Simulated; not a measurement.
LaBr$_{2}$:
```yaml
crystal:
  lattice:
    - [4.11078, 0.00000, 0.00000]
    - [-2.05539, 3.56004, 0.00000]
    - [0.00000, 0.00000, 14.07548]
  atoms:
    - { symbol: La, position: [0.00000, 0.00000, 0.75000] }
    - { symbol: La, position: [0.00000, 0.00000, 0.25000] }
    - { symbol: Br, position: [0.33333, 0.66667, 0.11324] }
    - { symbol: Br, position: [0.66667, 0.33333, 0.88676] }
    - { symbol: Br, position: [0.66667, 0.33333, 0.61324] }
    - { symbol: Br, position: [0.33333, 0.66667, 0.38676] }
```

Relaxed with r²SCAN+D4. The run started spin-polarised and ended ferromagnetic. Special points in fractions of this cell's reciprocal vectors: Γ (0.000, 0.000, 0.000); M (0.500, 0.000, 0.000); K (0.333, 0.333, 0.000); A (0.000, 0.000, 0.500); L (0.500, 0.000, 0.500); H (0.333, 0.333, 0.500).

### Question
List the band energies nearest the valence-band maximum at these points for r²SCAN+D4 (plane waves, PAW).

### Answer
In eV from the valence-band maximum; about four levels below and three above (degenerate sets whole), none deeper than 8.9 eV; points with the same levels are listed once.

```tsv
k	below	above
Γ ↑	-3.99 -3.99 -3.51 -0.34 0.00	1.21 1.27 1.55 1.55 1.55 1.55
M ↑	-3.89 -3.83 -0.44 -0.40	1.46 1.49 1.50
K ↑	-4.27 -4.27 -4.12 -0.06 -0.06	1.28 1.33 1.54 1.54
A ↑	-3.97 -3.97 -0.15 -0.15	1.24 1.24 1.55 1.55 1.55 1.55
L ↑	-3.99 -3.99 -0.42 -0.42	1.49 1.49 1.51 1.51
H ↑	-4.16 -4.16 -0.06 -0.06	1.30 1.30 1.54 1.54
Γ ↓	-4.00 -4.00 -3.95 -3.95 -3.47	1.15 1.39 1.50
M ↓	-4.42 -4.09 -3.86 -3.80	0.84 0.85 1.61
K ↓	-4.39 -4.39 -4.24 -4.24 -4.09	1.37 1.37 1.59
A ↓	-3.97 -3.97 -3.97 -3.97 -3.90 -3.90	1.29 1.29 1.53 1.53
L ↓	-4.08 -4.08 -3.95 -3.95	0.85 0.85 1.66 1.66
H ↓	-4.24 -4.24 -4.11 -4.11	1.37 1.37 1.62 1.62
```

Space group P6_3/mmc. The workflow started from a Materials Project entry (that database holds measured and hypothetical structures alike); the Crystallography Open Database files this formula in space group No. 194, but the cells were not matched. Its standing as an ambient phase is unchecked. Symmetry was held in the r²SCAN+D4 relaxation; whether a distortion lowers the energy is not shown. The final state is ferromagnetic, chosen from 2 collinear starts compared on coarse meshes (ties went to the first, and starts can fall back to one state), not a proven ground state: the other start, with neighbouring La layers antiparallel, ended practically level with it in energy. Other orbital occupations within this spin state were not tried. No Hubbard U is applied. Spin–orbit coupling is left out wherever it is not named.

Potentials: the later of the program's two PAW sets.
